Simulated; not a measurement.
## Cr₂OSeTe as a free-standing sheet: computed properties

Cr$_{2}$OSeTe:
```
Cr2OSeTe
1.0
    3.92647     0.00000     0.00000
    0.00000     3.92647     0.00000
    0.00000     0.00000    33.00000
O Cr Te Se
1 2 1 1
Cartesian
  0.00000   0.00000  16.20946
  1.96324   0.00000  16.36533
  0.00000   1.96324  16.36533
  1.96324   1.96324  18.28840
  1.96324   1.96324  14.71160
```
The run is spin-polarised; directions of the spins, atom by atom: 0 ↑ ↓ 0 0.
The layer is periodic in x and y and isolated along z.

Method: the unnamed program at the PBE level (PAW). Lattice and atoms are relaxed at this level; other levels are named.

Structure:

- In-plane lattice: a = 3.926 Å
- Distance between the outermost nuclei: 3.58 Å

Electronic structure:

Electronic character: metallic
Work function: 4.39 from the upper, 4.99 eV from the lower vacuum level
Step of the vacuum level across the layer: 0.59 eV

Magnetism:

Magnetic order: antiferromagnetic
Net moment: 0.00 μB per atom

Space group P4mm (V2Se2O-type). The layer was typed in or built on a layer type; whether it exists free-standing was not checked. The PBE relaxation kept the symmetry of its start, as lowered by the spin order; its stability against distortions is not shown here. Spin order of the final state: antiferromagnetic, chosen from 5 collinear starts compared on coarse meshes (ties went to the first, and starts can fall back to one state), not a proven ground state. No Hubbard U is applied. The compound may be a true metal, but semilocal functionals without U, or a wrong spin order, can also close a gap. Scalar-relativistic: spin–orbit coupling is off unless named, which matters more the heavier the elements.

Potentials: the later of the program's two PAW sets.
